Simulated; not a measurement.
**SiO₂ in 2 geometries**

DFT with all electrons, LAPW (development build of 0.2); PBE, scalar-relativistic, point nuclei, basis target 0.025 meV an atom. A denser mesh would move the values somewhat. Atoms are numbered as listed.

Cell A: SiO₂ in a typed cell, space group P4_2nm, 8.02 Å³ an atom. Sampling: 4×4×6 Γ-centred k-points, fixed occupations. No spin polarisation.

Lattice vectors (Å):
```
4.2300 0.0000 0.0000
0.0000 4.2300 0.0000
0.0000 0.0000 2.6900
```

```tsv
atom	x	y	z (fractional)
Si1	0.0000	0.0000	0.9814
Si2	0.5000	0.5000	0.4814
O3	0.3070	0.3070	0.0163
O4	0.6930	0.6930	0.0163
O5	0.8070	0.1930	0.5163
O6	0.1930	0.8070	0.5163
```

Cell B: SiO2 in a typed cell, space group P4_2/mnm, 8.02 Å³ an atom. Sampling: 4×4×6 Γ-centred k-points, fixed occupations. No spin polarisation.

Lattice in Å, fractional positions:
```yaml
crystal:
  lattice:
    - [4.23000, 0.00000, 0.00000]
    - [0.00000, 4.23000, 0.00000]
    - [0.00000, 0.00000, 2.69000]
  atoms:
    - { symbol: Si, position: [0.00000, 0.00000, 0.00000] }
    - { symbol: Si, position: [0.50000, 0.50000, 0.50000] }
    - { symbol: O, position: [0.30700, 0.30700, 0.00000] }
    - { symbol: O, position: [0.69300, 0.69300, 0.00000] }
    - { symbol: O, position: [0.80700, 0.19300, 0.50000] }
    - { symbol: O, position: [0.19300, 0.80700, 0.50000] }
```

Task: Order the cells by pressure, lowest first, and give each cell's largest force.

Result: B: 0.84 GPa, 0.03 eV/Å; A: 3.10 GPa, 2.07 eV/Å.

In full, cell A:

Forces (eV/Å): Si1 (0.000, 0.000, 2.073); Si2 (0.000, 0.000, 2.073); O3 (-0.217, -0.217, -1.036); O4 (0.217, 0.217, -1.036); O5 (-0.217, 0.217, -1.036); O6 (0.217, -0.217, -1.036).

Stress tensor (GPa, compression positive), pressure 3.10 GPa:
```
2.79 0.00 0.00
0.00 2.79 0.00
0.00 0.00 3.74
```

In full, cell B:

Forces (eV/Å): Si1 (0.000, 0.000, 0.000); Si2 (0.000, 0.000, 0.000); O3 (-0.022, -0.022, 0.000); O4 (0.022, 0.022, 0.000); O5 (-0.022, 0.022, 0.000); O6 (0.022, -0.022, 0.000).

Stress tensor (GPa, compression positive), pressure 0.84 GPa:
```
0.95 0.00 0.00
0.00 0.95 0.00
0.00 0.00 0.62
```

Timing: of two timed runs behind this (PBE single point; inputs of 6 atoms), the shorter took 55 s of wall time and the longer 1.7 min, on one thread (processor not recorded). Launch command: `dft run in.yaml --backend cpu --pin off --plain --threads 1 --events-out e.ndjson --runs-dir o`. The hosts were shared with other jobs, which can slow a run.
